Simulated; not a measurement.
Geometry optimisation: input, command and trajectory.

```yaml
crystal:
  lattice:
    - [3.2772390503, 0.0, 0.0]
    - [0.0, 3.2772390503, 0.0]
    - [0.0, 0.0, 6.5661083532]
  atoms:
    - { symbol: Li, position: [0.5, 0.0, 0.1464] }
    - { symbol: Li, position: [0.0, 0.5, 0.8536] }
    - { symbol: B, position: [0.5, 0.0, 0.655] }
    - { symbol: B, position: [0.0, 0.5, 0.345] }
    - { symbol: Ir, position: [0.0, 0.0, 0.0] }
    - { symbol: Ir, position: [0.5, 0.5, 0.0] }
basis:
  ecutwfc: 420
kpoints:
  mp_grid: { grid: [6, 6, 4] }
hamiltonian:
  xc: pbe
scf:
  occupations: { method: gaussian, width: 0.1 }
  lower_state_search: "off"
output:
  forces: true
  stress: true
  eigenvalues: true
relax:
  adjacent_minimum: "off"
  f_tol: 0.04
  max_steps: 70
  cell: { stress_tol: 0.4 }
```

```bash
dft run input.yaml --threads 1 --pin off --max-ram 2560MiB --backend cpu --events-out ev --progress --plain --runs-dir out
```

Theory: DFT PBE, scalar-relativistic, plane waves, PAW.

Of 18 frames 10 are shown, positions in Å and forces in eV/Å; the SCF threshold varies from step to step. Steps run on the plane waves of an earlier cell, with a Pulay correction in the pressure. The basis is chosen afresh for the last frame, the zero of the energies, and at times for earlier ones too; energy and pressure step there, also at an unchanged geometry. Here that happened at step 15 (-25 meV/atom, 2.8 GPa); the frames before carry an error of that size.

```xyz
6
Lattice="3.2772 0.0000 0.0000 0.0000 3.2772 0.0000 0.0000 0.0000 6.5661" Properties=species:S:1:pos:R:3:forces:R:3 pbc="T T T" step=1 free_energy_over_end_meV_per_atom=3678.86 pressure_GPa=85.95
Li    1.6386    0.0000    0.9613    0.0000    0.0000   11.4133
Li    0.0000    1.6386    5.6048    0.0000    0.0000  -11.4133
B     1.6386    0.0000    4.3008    0.0000    0.0000    0.8712
B     0.0000    1.6386    2.2653    0.0000    0.0000   -0.8712
Ir    0.0000    0.0000    0.0000    0.0000    0.0000    0.0000
Ir    1.6386    1.6386    0.0000    0.0000    0.0000    0.0000
6
Lattice="3.5661 0.0000 0.0000 0.0000 3.5661 0.0000 0.0000 0.0000 6.3853" Properties=species:S:1:pos:R:3:forces:R:3 pbc="T T T" step=3 free_energy_over_end_meV_per_atom=1886.76 pressure_GPa=18.23
Li    1.7830    0.0000    1.2347    0.0000    0.0000    5.4098
Li    0.0000    1.7830    5.1506    0.0000    0.0000   -5.4098
B     1.7830    0.0000    4.3518    0.0000    0.0000    2.6664
B     0.0000    1.7830    2.0335    0.0000    0.0000   -2.6664
Ir    0.0000    0.0000    0.0000    0.0000    0.0000    0.0000
Ir    1.7830    1.7830    0.0000    0.0000    0.0000    0.0000
6
Lattice="3.6797 0.0000 0.0000 0.0000 3.6797 0.0000 0.0000 0.0000 6.1062" Properties=species:S:1:pos:R:3:forces:R:3 pbc="T T T" step=5 free_energy_over_end_meV_per_atom=926.03 pressure_GPa=1.21
Li    1.8398    0.0000    1.5052    0.0000    0.0000    3.1260
Li    0.0000    1.8398    4.6010    0.0000    0.0000   -3.1260
B     1.8398    0.0000    4.5260    0.0000    0.0000    3.4013
B     0.0000    1.8398    1.5802    0.0000    0.0000   -3.4013
Ir    0.0000    0.0000    0.0000    0.0000    0.0000    0.0000
Ir    1.8398    1.8398    0.0000    0.0000    0.0000    0.0000
6
Lattice="3.7287 0.0000 0.0000 0.0000 3.7287 0.0000 0.0000 0.0000 5.9116" Properties=species:S:1:pos:R:3:forces:R:3 pbc="T T T" step=7 free_energy_over_end_meV_per_atom=332.34 pressure_GPa=4.09
Li    1.8643    0.0000    1.6823    0.0000    0.0000    1.5889
Li    0.0000    1.8643    4.2293    0.0000    0.0000   -1.5889
B     1.8643    0.0000    4.7314    0.0000    0.0000    2.5468
B     0.0000    1.8643    1.1802    0.0000    0.0000   -2.5468
Ir    0.0000    0.0000    0.0000    0.0000    0.0000    0.0000
Ir    1.8643    1.8643    0.0000    0.0000    0.0000    0.0000
6
Lattice="3.9005 0.0000 0.0000 0.0000 3.9005 0.0000 0.0000 0.0000 5.6941" Properties=species:S:1:pos:R:3:forces:R:3 pbc="T T T" step=9 free_energy_over_end_meV_per_atom=85.97 pressure_GPa=1.22
Li    1.9503    0.0000    1.7423    0.0000    0.0000    0.7988
Li    0.0000    1.9503    3.9518    0.0000    0.0000   -0.7988
B     1.9503    0.0000    4.9007    0.0000    0.0000   -0.3313
B     0.0000    1.9503    0.7934    0.0000    0.0000    0.3313
Ir    0.0000    0.0000    0.0000    0.0000    0.0000    0.0000
Ir    1.9503    1.9503    0.0000    0.0000    0.0000    0.0000
6
Lattice="3.8931 0.0000 0.0000 0.0000 3.8931 0.0000 0.0000 0.0000 5.4579" Properties=species:S:1:pos:R:3:forces:R:3 pbc="T T T" step=10 free_energy_over_end_meV_per_atom=63.98 pressure_GPa=2.13
Li    1.9465    0.0000    1.7650    0.0000    0.0000    0.7474
Li    0.0000    1.9465    3.6929    0.0000    0.0000   -0.7474
B     1.9465    0.0000    4.6623    0.0000    0.0000   -0.2899
B     0.0000    1.9465    0.7956    0.0000    0.0000    0.2899
Ir    0.0000    0.0000    0.0000    0.0000    0.0000    0.0000
Ir    1.9465    1.9465    0.0000    0.0000    0.0000    0.0000
6
Lattice="3.9029 0.0000 0.0000 0.0000 3.9029 0.0000 0.0000 0.0000 5.1070" Properties=species:S:1:pos:R:3:forces:R:3 pbc="T T T" step=12 free_energy_over_end_meV_per_atom=30.66 pressure_GPa=0.83
Li    1.9514    0.0000    1.8933    0.0000    0.0000    0.1108
Li    0.0000    1.9514    3.2137    0.0000    0.0000   -0.1108
B     1.9514    0.0000    4.3178    0.0000    0.0000    0.0516
B     0.0000    1.9514    0.7891    0.0000    0.0000   -0.0516
Ir    0.0000    0.0000    0.0000    0.0000    0.0000    0.0000
Ir    1.9514    1.9514    0.0000    0.0000    0.0000    0.0000
6
Lattice="3.9001 0.0000 0.0000 0.0000 3.9001 0.0000 0.0000 0.0000 5.1910" Properties=species:S:1:pos:R:3:forces:R:3 pbc="T T T" step=14 free_energy_over_end_meV_per_atom=29.09 pressure_GPa=0.17
Li    1.9501    0.0000    1.9416    0.0000    0.0000    0.0020
Li    0.0000    1.9501    3.2494    0.0000    0.0000   -0.0020
B     1.9501    0.0000    4.4006    0.0000    0.0000   -0.0116
B     0.0000    1.9501    0.7903    0.0000    0.0000    0.0116
Ir    0.0000    0.0000    0.0000    0.0000    0.0000    0.0000
Ir    1.9501    1.9501    0.0000    0.0000    0.0000    0.0000
6
Lattice="3.9351 0.0000 0.0000 0.0000 3.9351 0.0000 0.0000 0.0000 5.1577" Properties=species:S:1:pos:R:3:forces:R:3 pbc="T T T" step=16 free_energy_over_end_meV_per_atom=0.19 pressure_GPa=0.46
Li    1.9676    0.0000    1.9339    0.0000    0.0000    0.0034
Li    0.0000    1.9676    3.2238    0.0000    0.0000   -0.0034
B     1.9676    0.0000    4.3900    0.0000    0.0000    0.0114
B     0.0000    1.9676    0.7677    0.0000    0.0000   -0.0114
Ir    0.0000    0.0000    0.0000    0.0000    0.0000    0.0000
Ir    1.9676    1.9676    0.0000    0.0000    0.0000    0.0000
6
Lattice="3.9406 0.0000 0.0000 0.0000 3.9406 0.0000 0.0000 0.0000 5.1651" Properties=species:S:1:pos:R:3:forces:R:3 pbc="T T T" step=18 free_energy_over_end_meV_per_atom=0.00 pressure_GPa=-0.02
Li    1.9703    0.0000    1.9366    0.0000    0.0000    0.0018
Li    0.0000    1.9703    3.2285    0.0000    0.0000   -0.0018
B     1.9703    0.0000    4.4008    0.0000    0.0000   -0.0015
B     0.0000    1.9703    0.7643    0.0000    0.0000    0.0015
Ir    0.0000    0.0000    0.0000    0.0000    0.0000    0.0000
Ir    1.9703    1.9703    0.0000    0.0000    0.0000    0.0000
```

The start puts this composition into another compound's structure type, which needn't suit it. At the end the space group is P4/nmm (tolerance 0.05 Å).

Time: 110 s on 1 thread of Intel(R) Xeon(R) Platinum 8375C CPU @ 2.90GHz (Ice Lake), with other jobs on the host, peak memory 0.43 GiB.

The k mesh is coarse. Spin–orbit coupling is left out, which can shift energies with elements as heavy as these.